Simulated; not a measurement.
Data:

BPO4:
```cif
data_BO4P
_chemical_formula_sum 'P1 B1 O4'
_space_group_name_H-M_alt 'P 1'
_space_group_IT_number 1
_cell_length_a 4.53436
_cell_length_b 4.53436
_cell_length_c 4.53436
_cell_angle_alpha 122.637
_cell_angle_beta 122.637
_cell_angle_gamma 85.491
loop_
_space_group_symop_operation_xyz
  'x, y, z'
loop_
_atom_site_label
_atom_site_type_symbol
_atom_site_fract_x
_atom_site_fract_y
_atom_site_fract_z
_atom_site_occupancy
P1 P 0.00000 0.00000 0.00000 1
B1 B 0.75000 0.25000 0.50000 1
O1 O 0.38548 0.26545 0.39715 1
O2 O 0.73455 0.13171 0.12003 1
O3 O 0.86829 0.98833 0.60285 1
O4 O 0.01167 0.61452 0.87997 1
```

This is the r²SCAN-relaxed structure.

### Question
All from DFT-r²SCAN with PAW potentials, unless another level is named. Predict the smallest direct gap on the standard path.

### Answer
8.47 eV.

### Question
Give the formation energy from the elements (no fitted shifts).

### Answer
-2.45 eV/atom.

### Question
Predict the weight of the valence-edge state by species (Voronoi cells).

### Answer
O 95 %, P 2 %, B 2 %.

### Question
What about the weight of the conduction-edge state by species (Voronoi cells)?

### Answer
O 80 %, P 14 %, B 6 %.

### Question
And the valence-band maximum?

### Answer
at M.

Space group I-4. The workflow started from an entry of the Crystallography Open Database (COD), which files this formula under 2 space groups. Its standing as an ambient phase is unchecked. The cell was relaxed with r²SCAN under the symmetry of its start; its stability against distortions is not shown here. The references are the lowest solids computed at this level, not always the standard phases (solids in place of the gases).

Potentials: the later of the program's two PAW sets.
